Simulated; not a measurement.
AlN:
Space group P6₃mc (No. 186); a = 3.130 Å, b = 3.130 Å, c = 5.018 Å, α = 90.00°, β = 90.00°, γ = 120.00°

```
atom  site  symmetry       x       y       z
----  ----  --------  ------  ------  ------
Al      2b       3m.  0.6667  0.3333  0.0034
N       2b       3m.  0.3333  0.6667  0.1218
```

Relaxed at zero pressure with plane-wave PAW PBE.

Task: The volume is lowered by 9 % and shape and atoms relax at that volume. What pressure results, and how do the axes share the change?

Result: 21.8 GPa; a -2.9 %, b -2.9 %, c -3.6 %; the energy rises by 60 meV/atom.

Task: The gap sampled on the k-mesh is 4.03 eV before. And after?

Result: 4.82 eV.

Task: Give the new structure.

Result: 
Space group P6₃mc (No. 186); a = b = 3.0410 Å, c = 4.8385 Å, α = β = 90.00°, γ = 120.00°

```json
[
 {"atom": "Al", "site": "2b", "symmetry": "3m.", "x": "0.6667", "y": "0.3333", "z": "0.0045"},
 {"atom": "N", "site": "2b", "symmetry": "3m.", "x": "0.3333", "y": "0.6667", "z": "0.1207"}
]
```

The phase is kept; no other phase was compared at this pressure.

Space group P6_3mc (wurtzite). The PBE relaxation kept the symmetry of its start; phonons on a q-mesh show no instability at zero pressure, and none were computed for the compressed cell.

Potentials: the later of the program's two PAW sets.
